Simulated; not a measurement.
NiO$_{2}$:
```
CELL_PARAMETERS angstrom
      4.89369     0.00000     0.00000
      0.00000     4.89369     0.00000
      0.00000     0.00000    26.00000
ATOMIC_POSITIONS crystal
  Ni 0.00000 0.00000 0.50000
  Ni 0.50000 0.50000 0.50000
  O  0.25000 0.75000 0.50000
  O  0.75000 0.25000 0.50000
  O  0.25000 0.25000 0.50000
  O  0.75000 0.75000 0.50000
```
The run is spin-polarised; directions of the spins, atom by atom: ↑ ↓ 0 0 0 0.
The layer is periodic in x and y and isolated along z.

Relaxed with r²SCAN+D4. Special points in fractions of this cell's reciprocal vectors: M (0.500, 0.500, 0.000); Γ (0.000, 0.000, 0.000); X (0.000, 0.500, 0.000).

Problem. List the band energies nearest the Fermi level at these points for DFT-r²SCAN+D4 with PAW potentials.

Solution. In eV from the Fermi level; about four levels below and three above (degenerate sets whole), none deeper than 8.9 eV; … stands for higher levels left out; points with the same levels are listed once.

| k | below | above |
|---|---|---|
| M ↑ | -2.20 -2.20 -2.10 -1.89 -0.01 | 0.33 0.35 0.35 |
| Γ ↑ | -0.97 -0.80 -0.80 -0.33 | 0.39 0.39 0.42 |
| X ↑ | -0.72 -0.49 -0.40 -0.03 | 2.44 2.65 … |

Space group P4/mmm (flat square MX2-type). The layer was typed in or built on a layer type; whether it exists free-standing was not checked. It is flat by the symmetry kept. The r²SCAN+D4 relaxation kept the symmetry of its start, as lowered by the spin order; whether a distortion lowers the energy is not shown. Spin order of the final state: antiferromagnetic, which is not the ground state: a ferromagnetic run of this layer, on a coarser k-mesh, ended clearly lower in energy. The levels above belong to the higher, antiferromagnetic state. No Hubbard U is applied. The compound may be a true metal, but semilocal functionals without U, or a wrong spin order, can also close a gap. Point labels and valley counts follow the cell and symmetry of the run, lower than the named group.

Potentials: the later of the program's two PAW sets.
